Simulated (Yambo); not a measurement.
Absorption of LiOH (space group Aem2, No. 39, within 0.06 Å of P4/nmm) with and without the electron-hole interaction (Yambo, PBEsol bands; 6×6×6 mesh, 6 valence and 4 conduction bands, static screening with 29 bands and a 3 Ry block, scissor 3.12 eV, Tamm-Dancoff; field along x). Axes are Cartesian, with cell vectors (Å) (4.09, 0.00, 0.00), (0.00, 2.48, 2.48), (0.00, -2.48, 2.48).

| E (eV) | Im ε, BSE | Im ε, independent quasiparticles |
|---|---|---|
| 5.12 | 0.02 | 0.01 |
| 5.22 | 0.02 | 0.01 |
| 5.32 | 0.03 | 0.01 |
| 5.42 | 0.03 | 0.01 |
| 5.52 | 0.03 | 0.01 |
| 5.62 | 0.03 | 0.01 |
| 5.72 | 0.03 | 0.01 |
| 5.82 | 0.03 | 0.01 |
| 5.92 | 0.04 | 0.01 |
| 6.02 | 0.04 | 0.01 |
| 6.12 | 0.04 | 0.02 |
| 6.22 | 0.04 | 0.02 |
| 6.32 | 0.05 | 0.02 |
| 6.42 | 0.05 | 0.02 |
| 6.52 | 0.05 | 0.02 |
| 6.62 | 0.06 | 0.02 |
| 6.72 | 0.06 | 0.02 |
| 6.82 | 0.07 | 0.02 |
| 6.92 | 0.08 | 0.02 |
| 7.02 | 0.09 | 0.02 |
| 7.12 | 0.10 | 0.02 |
| 7.22 | 0.13 | 0.02 |
| 7.32 | 0.16 | 0.03 |
| 7.42 | 0.21 | 0.03 |
| 7.52 | 0.32 | 0.03 |
| 7.62 | 0.54 | 0.03 |
| 7.72 | 0.75 | 0.04 |
| 7.82 | 0.61 | 0.04 |
| 7.92 | 0.49 | 0.04 |
| 8.02 | 0.54 | 0.05 |
| 8.12 | 0.78 | 0.06 |
| 8.23 | 1.08 | 0.08 |
| 8.33 | 0.96 | 0.12 |
| 8.43 | 0.86 | 0.17 |
| 8.53 | 0.85 | 0.16 |
| 8.63 | 0.78 | 0.13 |
| 8.73 | 0.80 | 0.13 |
| 8.83 | 0.87 | 0.17 |
| 8.93 | 1.07 | 0.25 |
| 9.03 | 1.29 | 0.36 |
| 9.13 | 1.75 | 0.32 |
| 9.23 | 2.64 | 0.26 |
| 9.33 | 2.98 | 0.29 |
| 9.43 | 2.79 | 0.38 |
| 9.53 | 3.34 | 0.37 |
| 9.63 | 3.89 | 0.33 |
| 9.73 | 3.77 | 0.33 |
| 9.83 | 3.25 | 0.31 |
| 9.93 | 2.42 | 0.36 |
| 10.03 | 1.75 | 0.48 |
| 10.13 | 1.37 | 0.58 |
| 10.23 | 1.41 | 0.72 |
| 10.33 | 1.71 | 0.89 |
| 10.43 | 1.73 | 0.89 |
| 10.53 | 1.44 | 0.96 |
| 10.63 | 1.45 | 1.10 |
| 10.73 | 1.65 | 0.98 |
| 10.83 | 1.91 | 0.86 |
| 10.93 | 1.99 | 0.89 |
| 11.03 | 1.89 | 0.80 |
| 11.13 | 1.97 | 0.66 |
| 11.23 | 1.82 | 0.67 |
| 11.33 | 1.73 | 0.80 |
| 11.43 | 1.87 | 1.02 |
| 11.54 | 2.62 | 1.24 |
| 11.64 | 3.59 | 1.36 |
| 11.74 | 3.46 | 1.55 |
| 11.84 | 3.03 | 1.85 |
| 11.94 | 2.98 | 2.27 |
| 12.04 | 2.43 | 2.29 |

The scissor comes from a G0W0 run whose convergence isn't established. Broadening 0.15 eV. The band window holds all transitions up to 16.2 eV. Fine structure above the onset can come from the mesh.

Geometry relaxed with PBE+D3(BJ); primitive cell a = 4.088 Å, b = c = 3.505 Å, α = 90.01°, β = γ = 90.00°.

The structure is a Materials Project entry; no match was found in the copy of COD used, and its stability was not checked.
